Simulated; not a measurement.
Calculated with an electronic-structure code: CaMgF6, settings compared

Run with:

```bash
dft run input.yaml --threads 1 --pin off --max-ram 2560MiB --backend cpu --events-out ev --progress --plain --runs-dir out
```

Input:

```yaml
crystal:
  lattice:
    - [5.208834, 0.0, 0.0]
    - [-2.604417, 4.510989, 0.0]
    - [-2.604417, 1.503663, 4.897367]
  atoms:
    - { symbol: Mg, position: [0.0, 0.0, 0.0] }
    - { symbol: F, position: [0.245, 0.095, 0.79] }
    - { symbol: F, position: [0.905, 0.36, 0.79] }
    - { symbol: F, position: [0.64, 0.755, 0.79] }
    - { symbol: F, position: [0.755, 0.905, 0.21] }
    - { symbol: F, position: [0.095, 0.64, 0.21] }
    - { symbol: F, position: [0.36, 0.245, 0.21] }
    - { symbol: Ca, position: [0.5, 0.5, 0.5] }
  symmetry: { tolerance: 0.0003 }
kpoints:
  mp_grid: { grid: [4, 4, 4], shift: [0, 0, 0] }
magnetization:
  spin_polarized: false
scf:
  occupations: { method: fermi_dirac, width: 0.0261 }
hamiltonian:
  pseudopotentials: { kind: paw }
  xc: pbe
basis:
  ecutwfc: 420
output:
  forces: true
  stress: true
  eigenvalues: true
```

Origin of the cell: a known structure type with other elements, at an estimated volume, so it need not be a known compound.

Output of this run (shortened):

```
Warning: crystal.lattice misses the space group found at crystal.symmetry.tolerance 3.0e-4 in a digit that the deck types, which is why this is a warning: making the lattice exact moves one o […]
Pseudopotentials: kind: paw
Pseudopotential: Mg, paw, valence charge 10, recommended cutoff 420 eV (normal), Mg.paw
Pseudopotential: F, paw, valence charge 7, recommended cutoff 420 eV (normal), F.paw
Pseudopotential: Ca, paw, valence charge 10, recommended cutoff 420 eV (normal), Ca.paw
Functional definition: PBE
  exchange = pbe_x(kappa = kappa, mu = beta*pi^2/3)
  correlation = pbe_c(beta = beta)
Crystal: 8 atoms, lattice volume = 115.073 Å³
Basis set: ecut = 420 eV, 2237 PW (Γ), exchange–correlation on 72×72×80 points (8 copies of the dense FFT grid, shifted against one another)
Bands: 39, of which v1, the nominal top of the filled ones, is band 31 counted from 1 (30 counted from 0)
Symmetry: 6 space group operations
[… 8 lines left out …]
Initial density: superposition of atomic densities (neutral atoms: chi_scale 0, normalization atom), corrected by the library's trained network
Functional: x = pbe(κ = 0.804, μ = 0.219515), c = pbe(β = 0.066725)
SCF iter   1: F=—  HF=-8593.958267 eV  Δρ=5.03e-3  dr2=6.95e-3  defer=2
SCF iter   2: F=—  HF=-8593.958355 eV  Δρ=3.16e-3  dr2=2.66e-3  defer=28
SCF iter   3: F=—  HF=-8593.957969 eV  Δρ=2.01e-3  dr2=1.02e-3  defer=28
SCF iter   4: F=—  HF=-8593.957806 eV  Δρ=4.10e-4  dr2=1.04e-4  defer=28
SCF iter   5: F=—  HF=-8593.957811 eV  Δρ=1.84e-4  dr2=2.01e-5  defer=28
SCF iter   6: F=—  HF=-8593.957814 eV  Δρ=4.36e-5  dr2=2.12e-6  defer=28
SCF iter   7: F=—  HF=-8593.957814 eV  Δρ=1.19e-5  dr2=1.74e-7  defer=28
SCF iter   8: F=-8593.957814 eV  HF=-8593.957814 eV  Δρ=4.51e-6  dr2=2.22e-8
SCF 1 converged in 8 iterations: F = -8593.957814 eV  dr2 = 2.22e-8
SCF converged after 8 iterations
Free energy (F): -8593.957814 eV
Harris-Foulkes:  -8593.957814 eV  (|F-HF|=8.88e-9)
Internal energy: -8593.883157 eV  (E = F + TS)
E sigma→0 (E₀):  -8593.920486 eV
Entropy (-TS):   -0.074657 eV (-9.332 meV/atom)
Fermi energy:    -0.682278 eV
--- Per-component energies (eV) ---
  E_band       = -833.168953
  E_kinetic    = 1590.145439
  E_local      = -6581.451808  (includes V_loc(G=0)·N_el)
  E_nonlocal   = 601.653853
  E_hartree    = 2429.995745
  E_xc         = -643.574042
  E_vxc        = -820.011540  (∫ρ·V_xc dr)
  E_paw        = -2350.831358  (= ΣΔE_a)
  E_vpaw       = -483.512490  (= ΣTr[D̂ρ^β])
  E_aug_tail   = 0.012235  (compensation charges beyond the density's cutoff)
  E_ewald      = -3639.833221
  E_smearing   = -0.074657  (= −TS)
  Σ components = -8593.957814   (vs F -8593.957814, Δ=0.00e0)
--- Forces (eV/Å), atoms counted from 1 ---
  atom   1  Mg    -0.000000    -0.000000     0.000000
  atom   2  F      0.498813    -0.109073    -0.622637
  atom   3  F     -0.154947     0.486521    -0.622637
  atom   4  F     -0.343866    -0.377449    -0.622637
  atom   5  F     -0.498813     0.109073     0.622637
  atom   6  F      0.154947    -0.486521     0.622637
  atom   7  F      0.343866     0.377449     0.622637
  atom   8  Ca     0.000000    -0.000000     0.000000
  max |Σ_I F_I| component: 2.22e-16 eV/Å
--- Stress (GPa, compression-positive) ---
        7.040813       0.000000       0.000000
       -0.000000       7.040813      -0.000000
        0.000000      -0.000000       7.850424
  P = ⅓ Tr σ = 7.3107 GPa (73.107 kbar)
```

The same input was run again with these changes:

1. `hamiltonian.dispersion` default → d4
2. `scf.n_extra_bands` default → 16; `basis.ecutrho_ratio` default → 6
3. `hamiltonian.xc` pbe → rpbe
4. `kpoints.mp_grid.grid` [4, 4, 4] → [0, 4, 4]; `scf.max_iter` default → 80

```json
{"run": "base", "end": "converged", "SCF iterations": "8", "P (GPa)": "7.31", "max force component (eV/Å)": "0.623", "moment (μB)": "–", "ΔE(σ→0) (meV/atom)": "0"}
{"run": "1", "end": "converged", "SCF iterations": "8", "P (GPa)": "6.22", "max force component (eV/Å)": "0.624", "moment (μB)": "–", "ΔE(σ→0) (meV/atom)": "–"}
{"run": "2", "end": "converged", "SCF iterations": "8", "P (GPa)": "7.31", "max force component (eV/Å)": "0.623", "moment (μB)": "–", "ΔE(σ→0) (meV/atom)": "0.00"}
{"run": "3", "end": "converged", "SCF iterations": "9", "P (GPa)": "10.74", "max force component (eV/Å)": "0.697", "moment (μB)": "–", "ΔE(σ→0) (meV/atom)": "–"}
{"run": "4", "end": "input refused", "SCF iterations": "0", "P (GPa)": "–", "max force component (eV/Å)": "–", "moment (μB)": "–", "ΔE(σ→0) (meV/atom)": "–"}
```

Energies are compared only where functional, datasets, charge and starting cell are the same.

Caveats of the base run: no spin, though holes on the anions or broken bonds may carry moments; the k mesh is coarse if the cell is a metal.

Run 3: forces of this functional can be a tenth off on datasets made under PBE.

The base run took 3.4 s on 1 thread of Arm Neoverse V2, on a shared host, peak memory 0.36 GiB, from the program's own first density.
